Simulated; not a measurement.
Given:

TiS$_{2}$:
```yaml
crystal:
  lattice:
    - [0.00000, 2.99776, 2.99776]
    - [2.99776, 0.00000, 2.99776]
    - [2.99776, 2.99776, 0.00000]
  atoms:
    - { symbol: Ti, position: [0.00000, 0.00000, 0.00000] }
    - { symbol: S, position: [0.25000, 0.25000, 0.25000] }
    - { symbol: S, position: [0.75000, 0.75000, 0.75000] }
```

This is the PBE-relaxed structure.

All from the unnamed program at the PBE level (PAW), unless another level is named. Predict the electronic character.

metallic (no gap).

And the formation energy from the elements (no fitted shifts)?

-0.86 eV/atom.

Predict the density of states at the Fermi level.

1.4 states/eV per atom (mean over ±0.08 eV).

Space group Fm-3m (fluorite). A made-up cell: these elements were put on the sites of a structure type; neither database checked (COD, Materials Project) lists it. It is not the phase usual at ambient conditions (space group No. 164). The cell was relaxed with PBE under the symmetry of its start; whether a distortion lowers the energy is not shown. The run is not spin-polarised. The references are the lowest solids computed at this level, not always the standard phases.

Potentials: the later of the program's two PAW sets.
